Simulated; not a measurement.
ZrO₂ in space group P4_2/nmc (No. 137; Zr on 2a, O on 4d) under volume change, the unnamed program at the HSE06 level (PAW), shape and atoms relaxed at each volume.

```csv
V (Å³/atom),E − E(relaxed) (meV/atom),P (GPa),gap on the k-mesh (eV)
10.157,63.4,22.39,5.64
10.491,26.2,13.44,5.71
10.826,6.1,6.06,5.75
11.161,0.0,0.02,5.75
11.496,5.2,-4.83,5.73
11.831,19.5,-8.66,5.72
12.166,40.8,-11.59,5.72
```

### Question
What does a third-order Birch–Murnaghan fit give for V₀, B₀ and B′?

### Answer
V₀ = 11.16 Å³/atom, B₀ = 178 GPa, B′ = 6.2.

This is a known high-temperature phase of the composition, computed here at zero temperature. Symmetry was held in the HSE06 relaxation; its stability against distortions is not shown here. The run is not spin-polarised. Spin–orbit coupling is left out wherever it is not named.

Potentials: the earlier of the program's two PAW sets. The files were generated under PBE; for other functionals the program regenerates the frozen cores, and for LDA and PBEsol the local potential too.
